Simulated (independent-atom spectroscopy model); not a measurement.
Model calculation of the angle-resolved photoelectron peak ratio of a uniform film on a substrate, with effective attenuation lengths from TPP-2M inelastic mean free paths (nominal band gaps) corrected for elastic scattering by the single-scattering albedo, Dirac-Hartree-Slater cross sections, magic-angle geometry in the dipole approximation. Angles are from the surface normal. Film ZnSe (5 g/cm³) on Si (2.33 g/cm³), photon energy 1486.7 eV, peaks Zn 2p3/2 (film) and Si 2s (substrate).

Attenuation lengths: 0.897 nm for the film peak in the film, 2.10 nm for the substrate peak in the film and 2.75 nm in the substrate.

Problem. The model is R = R∞·[1 − exp(−d/(L_f cos θ))]/exp(−d/(L_s cos θ)), with L_f and L_s the lengths of the film and substrate peaks in the film, and R∞ = 2.696 the ratio of the two bulk signals. How thick is the film?

```tsv
emission angle (°)	film/substrate ratio
0	4.80
10	4.88
20	5.15
30	5.66
40	6.57
45	7.27
50	8.25
55	9.70
```

Solution. d = 1.6 nm. At normal emission 1 − exp(−d/L_f) = 0.832 and exp(−d/L_s) = 0.468, which gives R ≈ 4.80.
